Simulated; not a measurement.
Straining NbH2

All numbers below come from an electronic-structure code, DFT r2SCAN, scalar-relativistic, plane waves, PAW. Run with 500 eV cutoff, 12×12×8 k-mesh, Gaussian smearing of 0.10 eV, no spin polarisation.

Reference structure (relaxed):

```
CELL_PARAMETERS angstrom
2.27340 2.27340 0.00000
-2.27340 2.27340 0.00000
0.00000 0.00000 4.54681
ATOMIC_POSITIONS crystal
Nb 0.00000 0.00000 0.00000
Nb 0.50000 0.50000 0.50000
H 0.00000 0.50000 0.75000
H 0.50000 0.00000 0.75000
H 0.50000 0.00000 0.25000
H 0.00000 0.50000 0.25000
```

Deformation: c alone is stretched, the rest of the cell is held and the atoms relax, all within the symmetry that the strain leaves. Energies are extrapolated to zero smearing.

```
strain (%)  ΔE (meV/atom) a (Å) b (Å) c (Å)
      -4.5           14.9  3.215  3.215  4.342
      -3.0            6.5  3.215  3.215  4.410
      -1.5            1.6  3.215  3.215  4.479
      +0.0            0.0  3.215  3.215  4.547
      +1.5            1.5  3.215  3.215  4.615
      +3.0            6.1  3.215  3.215  4.683
      +4.5           13.4  3.215  3.215  4.751
```

Question: What stiffness (1/V) d²E/dε² at zero strain does a cubic fit over all points give?

Answer: A cubic fit gives (1/V) d²E/dε² = 286 GPa at zero strain (the elastic constant along c at held a and b).

Cost: 7 of the runs behind this (r2SCAN single point; inputs of 6 atoms) took 12 to 22 s of wall time each (median 19 s), on one thread of Arm Neoverse V1 or Intel Xeon at 2.7 GHz. Launch command: `dft run input.yaml --threads 1 --pin off --max-ram 2560MiB --backend cpu --events-out ev --progress --plain --runs-dir out`. The hosts were shared with other jobs. The program was a development build.
